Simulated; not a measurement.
# Field gradients at the nuclei in BiTe under strain

The cell is an entry of the Crystallography Open Database (COD), relaxed with PBE at fixed cell and then changed (z compressed by 1 %, ions relaxed).

```
Bi Te
1.0
     4.42200    0.00000    0.00000
    -2.21100    3.82956    0.00000
     0.00000    0.00000   23.80950
Bi Te
6 6
Cartesian
  0.0000 0.0000 2.9614
  0.0000 0.0000 20.8481
  0.0000 2.5530 6.9498
  2.2110 1.2765 16.8597
  2.2110 1.2765 11.0642
  0.0000 2.5530 12.7453
  0.0000 2.5530 1.2556
  2.2110 1.2765 22.5539
  2.2110 1.2765 4.9679
  0.0000 2.5530 18.8416
  0.0000 0.0000 8.6757
  0.0000 0.0000 15.1338
```

Atom numbers follow the list; atoms alike are taken as one site, whose name carries the number of the first.

Level of theory: DFT, PBE, plane waves and PAW, scalar-relativistic, 420 eV cutoff, Γ-centred 11×11×2 k-points, Fermi–Dirac smearing 0.05 eV.

Conventions: |V_zz| ≥ |V_yy| ≥ |V_xx|, η = (V_xx − V_yy)/V_zz, C_Q = eQV_zz/h.

²⁰⁹Bi: I = 9/2, Q = -516.0 mb. Quadrupole moments are those of Pyykkö's year-2017 table.

| site | atoms (order as listed) | first shell | V_zz (10²¹ V/m²) | η | C_Q (MHz) |
| --- | --- | --- | --- | --- | --- |
| Bi1 | 1, 2 | 6 Te at 3.07–3.25 Å | 0.57 | 0.00 | -7.09 |
| Bi3 | 3, 4 | 6 Te at 3.08–3.23 Å | 2.37 | 0.00 | -29.5 |
| Bi5 | 5, 6 | 3 Bi at 3.06 Å, 3 Te at 3.50 Å | 6.25 | 0.00 | -77.9 |
| Te7 | 7, 8 | 3 Bi at 3.07 Å, 3 Te at 3.58 Å | -1.27 | 0.00 | – |
| Te9 | 9, 10 | 6 Bi at 3.23–3.25 Å | 7.55 | 0.00 | – |
| Te11 | 11, 12 | 6 Bi at 3.08–3.50 Å | 0.16 | 0.00 | – |

An axis of threefold or higher order runs through Bi1, Bi3, Bi5, Te7, Te9 and Te11, so V_zz lies along it and η is zero.

Te has no stable isotope with a ground-state quadrupole moment in the table, so no C_Q is given.

Spin–orbit coupling is left out, which by the program's warning shifts gradients at and beside heavy atoms such as Bi by some per cent, and by up to a factor of two. With a gap of 0.17 eV under a smearing of 0.05 eV the band edges are partly filled, so small gradients can hang on the smearing and the k-mesh.

The relaxation (3 steps) took 84 s of wall time (4.9 min of CPU time) and 2.1 GiB at its peak, on 4 threads of Intel Xeon Platinum 8259CL CPU @ 2.50GHz (Skylake/Cascade Lake) (x86_64; 16 cores open to the job, memory cap 8.0 GiB, no GPU), a shared host with a load of 0.5 a core.
